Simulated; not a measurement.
GeTe (rock salt, Fm-3m) at seven volumes, HSE06 in a plane-wave PAW code, scaled uniformly. One row is withheld.

```tsv
V (Å³/atom)	P (GPa)
24.240	?
25.039	3.87
25.838	1.77
26.637	-0.01
27.436	-1.53
28.235	-2.82
29.034	-3.92
```

**Question.** Fit the shown pressures and predict the withheld one.

**Answer.** P = (3/2)B₀(x^(7/2) − x^(5/2))[1 + (3/4)(B′ − 4)(x − 1)] with x = (V₀/V)^(2/3). Least squares on the six rows gives V₀ = 26.631 Å³/atom, B₀ = 54.8 GPa, B′ = 4.39. At V = 24.240, x = 1.0647 and P = 6.34 GPa. The run itself gave 6.34 GPa.

This is a known high-temperature phase of the composition, computed here at zero temperature. The HSE06 relaxation kept the symmetry of its start; whether a distortion lowers the energy is not shown. Scalar-relativistic: spin–orbit coupling is off unless named, which matters more the heavier the elements.

Potentials: the later of the program's two PAW sets.
